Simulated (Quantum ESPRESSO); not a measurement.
# Band energies of HgCdSe2

```
CELL_PARAMETERS angstrom
      4.32323     0.00000     0.00000
      0.00000     4.32323     0.00000
      0.00000     0.00000     6.09465
ATOMIC_POSITIONS crystal
  Se 0.00000 0.50000 0.25254
  Se 0.50000 0.00000 0.74746
  Cd 0.50000 0.50000 0.50000
  Hg 0.00000 0.00000 0.00000
```

PBE (stringent potentials; Quantum ESPRESSO, PseudoDojo norm-conserving, 120 Ry, without SOC); path ΓXMΓZRAZ,XR,MA; energies in eV from the Fermi level.

| k (1/Å) | point | band 40 | band 41 | band 42 | band 43 | band 44 | band 45 | band 46 | band 47 |
|---|---|---|---|---|---|---|---|---|---|
| 0.00 | Γ | -2.07 | -2.07 | -0.21 | -0.03 | -0.02 | -0.02 | 3.10 | 3.26 |
| 0.36 |  | -2.70 | -2.21 | -1.71 | -0.78 | -0.22 | 1.69 | 3.39 | 4.68 |
| 0.73 | X | -3.63 | -2.27 | -2.13 | -1.01 | -0.77 | 2.70 | 3.46 | 5.65 |
| 1.21 |  | -3.93 | -2.12 | -2.01 | -1.99 | -1.89 | 2.93 | 3.49 | 3.51 |
| 1.45 | M | -4.13 | -2.12 | -2.04 | -2.04 | -1.97 | 2.71 | 3.09 | 3.09 |
| 1.56 |  | -4.08 | -2.13 | -2.07 | -2.00 | -1.96 | 2.75 | 3.12 | 3.21 |
| 1.86 |  | -3.26 | -2.40 | -2.26 | -1.43 | -1.42 | 2.88 | 3.53 | 4.39 |
| 2.28 |  | -2.21 | -2.17 | -1.25 | -0.27 | -0.26 | 1.09 | 3.56 | 3.57 |
| 2.48 | Γ | -2.07 | -2.07 | -0.21 | -0.03 | -0.02 | -0.02 | 3.10 | 3.26 |
| 2.58 |  | -2.03 | -2.03 | -0.70 | -0.08 | -0.08 | 0.48 | 3.12 | 3.27 |
| 2.89 |  | -2.19 | -1.49 | -1.49 | -0.79 | -0.79 | 2.19 | 3.12 | 3.57 |
| 3.00 | Z | -2.41 | -1.32 | -1.32 | -0.98 | -0.98 | 2.47 | 2.98 | 3.76 |
| 3.31 |  | -3.33 | -1.20 | -1.19 | -1.07 | -0.89 | 2.17 | 2.86 | 4.91 |
| 3.62 |  | -4.50 | -1.02 | -0.96 | -0.82 | -0.75 | 1.37 | 2.24 | 6.15 |
| 3.72 | R | -4.61 | -1.01 | -0.93 | -0.79 | -0.73 | 1.28 | 2.17 | 6.23 |
| 4.03 |  | -4.42 | -1.98 | -1.93 | -1.25 | -1.18 | 2.56 | 3.36 | 5.44 |
| 4.35 |  | -4.27 | -2.56 | -2.51 | -2.12 | -2.05 | 3.70 | 4.63 | 5.20 |
| 4.45 | A | -4.27 | -2.43 | -2.43 | -2.37 | -2.22 | 3.79 | 4.75 | 5.17 |
| 4.64 |  | -4.23 | -2.62 | -2.57 | -1.86 | -1.79 | 3.53 | 4.41 | 5.27 |
| 5.01 |  | -3.60 | -2.17 | -2.03 | -0.88 | -0.73 | 2.59 | 3.44 | 5.70 |
| 5.29 |  | -2.75 | -1.52 | -1.25 | -1.06 | -0.84 | 2.46 | 3.08 | 4.16 |
| 5.48 | Z | -2.41 | -1.32 | -1.32 | -0.98 | -0.98 | 2.47 | 2.98 | 3.76 |
| 5.48 | X | -3.63 | -2.27 | -2.13 | -1.01 | -0.77 | 2.70 | 3.46 | 5.65 |
| 5.89 |  | -4.54 | -1.05 | -1.01 | -0.94 | -0.74 | 1.44 | 2.30 | 6.11 |
| 5.99 | R | -4.61 | -1.01 | -0.93 | -0.79 | -0.73 | 1.28 | 2.17 | 6.23 |
| 5.99 | M | -4.13 | -2.12 | -2.04 | -2.04 | -1.97 | 2.71 | 3.09 | 3.09 |
| 6.10 |  | -4.14 | -2.13 | -2.08 | -2.08 | -2.01 | 2.80 | 3.21 | 3.21 |
| 6.51 | A | -4.27 | -2.43 | -2.43 | -2.37 | -2.22 | 3.79 | 4.75 | 5.17 |

At this level the gap is closed or nearly so: along the path the highest valence and lowest conduction bands touch, or overlap by less than 0.6 eV, a zero-gap or semimetallic result; the valence top lies at Γ, the conduction bottom at Γ. Semilocal functionals close the gaps of some narrow-gap semiconductors, so this alone doesn't show that the compound has none.

Without spin-orbit coupling, band edges of such heavy elements can be off by tenths of an eV.

Geometry relaxed with PBEsol.

The structure is a Materials Project entry; no match was found in the copy of COD used, and its stability was not checked.
